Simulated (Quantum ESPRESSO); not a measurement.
**NaCl (changed cell): field gradients at the nuclei**

```xyz
2
Lattice="0.0000 2.7661 2.8499 2.7661 0.0000 2.8499 2.7661 2.7661 0.0000" Properties=species:S:1:pos:R:3 pbc="T T T"
Na     0.0000     0.0000     0.0000
Cl     2.7661     2.7661     2.8499
```
The cell was made here from a computed Materials Project entry: strained by +2 % along the cube axis and by -1 % across it, atoms relaxed (PBE without dispersion, pw.x of a modified build of Quantum ESPRESSO, symmetry kept). The parent is NaCl in Fm-3m. Stability against distortions was not tested.

Convention: |Vzz| is the largest principal value, η_Q = (Vxx − Vyy)/Vzz, |C_Q| = |eQVzz/h|. Cores are frozen. Na had no test against all-electron runs.

Quadrupole moments taken as inputs (sizes, barn, from the tables of PySCF and pymatgen): ²³Na 0.104, ³⁵Cl 0.0817.

What do the calculations give at each independent site (field gradients by a PBE PAW density (pw.x of Quantum ESPRESSO, JTH datasets) with the all-electron reconstruction of Petrilli and co-workers, 30 Ha, k-mesh 7×7×7 through Γ)?


| site | site symmetry | Vzz (10²¹ V/m²) | η_Q | ∣C_Q∣ (MHz) |
|---|---|---|---|---|
| Na (atom 1) | 4/mmm | 0.28 | 0.00 | 0.72 (²³Na) |
| Cl (atom 2) | 4/mmm | under 0.2 | – | under 0.38 (³⁵Cl) |
